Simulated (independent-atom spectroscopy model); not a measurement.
Calculated: angle-resolved photoelectron peak ratio of a uniform film on a substrate, with effective attenuation lengths from TPP-2M inelastic mean free paths (nominal band gaps) corrected for elastic scattering by the single-scattering albedo, Dirac-Hartree-Slater cross sections, magic-angle geometry in the dipole approximation. Angles are from the surface normal. Film TiN (4.64 g/cm³) on GaN (6.15 g/cm³), photon energy 5414.7 eV, peaks Ti 1s (film) and Ga 2s (substrate).

Attenuation lengths: 0.859 nm for the film peak in the film, 5.76 nm for the substrate peak in the film and 5.36 nm in the substrate.

Q: The model is R = R∞·[1 − exp(−d/(L_f cos θ))]/exp(−d/(L_s cos θ)), with L_f and L_s the lengths of the film and substrate peaks in the film, and R∞ = 0.8847 the ratio of the two bulk signals. How thick is the film?

| emission angle (°) | film/substrate ratio |
| --- | --- |
| 0 | 0.412 |
| 10 | 0.417 |
| 20 | 0.433 |
| 30 | 0.463 |
| 40 | 0.511 |
| 45 | 0.544 |
| 50 | 0.585 |
| 55 | 0.637 |

A: d = 0.48 nm. At normal emission 1 − exp(−d/L_f) = 0.428 and exp(−d/L_s) = 0.920, which gives R ≈ 0.412.
